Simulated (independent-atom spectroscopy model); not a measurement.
**Ion backscattering of HoBi₃**

Material: HoBi₃, density 10.807 g/cm³ (from a DFT-relaxed cell). Calculated for a thin film: kinematic factor at the mean atomic weight, Rutherford cross section in the laboratory frame with L'Ecuyer screening, area = atoms × cross section. Energy loss, isotope splitting and nuclear resonances are left out, resolution is ideal, and atoms about as light as the ion give no peak.

Conditions: 2 MeV ⁴He ions, scattering angle 160°.

```
energy (keV)  assignment  relative intensity  kinematic factor  cross section (b/sr)
        1820          Ho                21.8            0.9101                  6.09
        1857          Bi               100.0            0.9284                  9.31
```

Question: How do the shares of the listed intensity compare with the atomic fractions?

Answer: Bi: 82.1 % of the intensity, 75.0 % of the atoms; Ho: 17.9 % of the intensity, 25.0 % of the atoms. The Rutherford cross section grows roughly as Z².
